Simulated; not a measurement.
A: CoGe₂ (space group Cmce), a = 10.757 Å, b = 5.592 Å, c = 5.590 Å, α = β = γ = 90.00°
B: MgTe (wurtzite), a = b = 4.560 Å, c = 7.414 Å, α = β = 90.00°, γ = 120.00°
C: Co (hcp, Mg type), a = b = 2.457 Å, c = 3.969 Å, α = β = 90.00°, γ = 120.00°

Scan: energy against volume (even scaling of the relaxed cell, symmetry kept). One method and one kind of scan serve all of them; meshes and ranges differ. All were relaxed with their symmetry unable to fall. At this level CoGe2 is a metal, with overlapping bands. CoGe2 is run without spin polarisation. Relaxed Co ends ferromagnetic. Spin-orbit coupling is left out. This structure of CoGe2 comes from the Materials Project and wasn't matched to a measured cell, so whether it has been observed is unchecked. The magnetic order is the one the run started from; other orders were not tried. (This holds for the magnetic or f-shell members.)

### Question
Rank these by bulk modulus at fixed cell shape (fitted) (highest first), as PBEsol (plane waves to 420 eV, PAW, scalar-relativistic) gives it.

### Answer
C (245 GPa), A (146 GPa), B (36.1 GPa)

(Under strain, the slope of the energy per volume gives the stress and its curvature an elastic modulus.)
